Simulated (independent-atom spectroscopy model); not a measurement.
**X-ray reflectivity of In₂O₃ / Si**

Simulated: specular X-ray reflectivity by Parratt recursion with Névot-Croce roughness and Henke factors; no beam divergence or background; θ is the grazing angle of incidence, not 2θ. Photon energy 6930.3 eV; layers from the top.

| layer | density (g/cm³) | thickness (nm) | roughness of its top (nm) |
| --- | --- | --- | --- |
| In₂O₃ | 6.75 | 10.5 | 0.51 |
| Si | 2.33 | substrate | 0.98 |

```
θ (°)  log₁₀ R
  0.1    -0.02
 0.15    -0.04
  0.2    -0.05
 0.25    -0.08
  0.3    -0.14
 0.35    -0.22
  0.4    -0.35
 0.45    -0.56
  0.5    -0.87
 0.55    -1.33
  0.6    -1.94
 0.65    -2.35
  0.7    -2.18
 0.75    -2.06
  0.8    -2.06
 0.85    -2.17
  0.9    -2.37
 0.95    -2.65
    1    -2.99
 1.05    -3.27
  1.1    -3.30
 1.15    -3.20
  1.2    -3.14
 1.25    -3.16
  1.3    -3.24
 1.35    -3.38
  1.4    -3.57
 1.45    -3.78
  1.5    -3.95
 1.55    -4.02
  1.6    -4.02
 1.65    -4.02
  1.7    -4.04
 1.75    -4.10
  1.8    -4.20
 1.85    -4.32
  1.9    -4.46
 1.95    -4.58
    2    -4.66
 2.05    -4.72
```

The reflectivity stays below one half from 0.4° on. Away from its ends the grid shows 2 minima deeper than 0.02 in log₁₀ R, and log₁₀ R is -4.7 at 2.05°.
